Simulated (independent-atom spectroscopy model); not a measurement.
## X-ray reflectivity of Cr / Si

Model calculation of the specular X-ray reflectivity by Parratt recursion with Névot-Croce roughness and Henke factors; no beam divergence or background; θ is the grazing angle of incidence, not 2θ. Photon energy 17479.3 eV; layers from the top.

```csv
layer,density (g/cm³),thickness (nm),roughness of its top (nm)
Cr,6.64,19.8,0.9
Si,2.33,substrate,0.47
```

(θ (°), log₁₀ R): (0.070, -0.01), (0.090, -0.01), (0.110, -0.02), (0.130, -0.03), (0.150, -0.06), (0.170, -0.20), (0.190, -1.31), (0.210, -1.17), (0.230, -1.16), (0.250, -1.86), (0.270, -2.71), (0.290, -1.91), (0.310, -1.93), (0.330, -2.44), (0.350, -4.29), (0.370, -2.76), (0.390, -2.52), (0.410, -2.73), (0.430, -3.51), (0.450, -4.18), (0.470, -3.23), (0.490, -3.12), (0.510, -3.41), (0.530, -4.31), (0.550, -4.34), (0.570, -3.72), (0.590, -3.67), (0.610, -3.97), (0.630, -4.73), (0.650, -4.63), (0.670, -4.20), (0.690, -4.18), (0.710, -4.46), (0.730, -4.97), (0.750, -4.93), (0.770, -4.66), (0.790, -4.65), (0.810, -4.88), (0.830, -5.22), (0.850, -5.23)

The reflectivity stays below one half from 0.19° on. Away from its ends the grid shows 7 minima deeper than 0.02 in log₁₀ R, and log₁₀ R is -5.2 at 0.85°.
